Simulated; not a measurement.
TiPbO3 (cubic perovskite, Pm-3m), PBE (plane waves, PAW), all energies at zero smearing, with the estimated change up to a 700 eV cutoff added, with one set of potentials and settings (totals compare only within such a set). Cell of 5 atoms (1 Ti, 1 Pb, 3 O): -16114.784 eV.

```json
[
 {"element": "Ti", "reference phase": "P6/mmm, 3 atoms in the cell", "E (eV/atom)": "-2499.6763"},
 {"element": "Pb", "reference phase": "Fm-3m, 1 atoms in the cell", "E (eV/atom)": "-11908.8363"},
 {"element": "O", "reference phase": "C2/m, 4 atoms in the cell, spin-polarised", "E (eV/atom)": "-565.0042"}
]
```

Formation energy per atom, worked out: (-16114.784 − 1×(-2499.6763) − 1×(-11908.8363) − 3×(-565.0042))/5 = -2.252 eV/atom (-217 kJ per mol of atoms), at 0 K, without zero-point energy or fitted corrections.

This is a known high-temperature phase of the composition, computed here at zero pressure and temperature. The cell was relaxed with PBE under the symmetry of its start; its stability against distortions is not shown here. No spin polarisation was allowed. The references are the lowest solids computed at this level, not always the standard phases (solids in place of the gases). Spin–orbit coupling is left out wherever it is not named.

Potentials: the earlier of the program's two PAW sets.
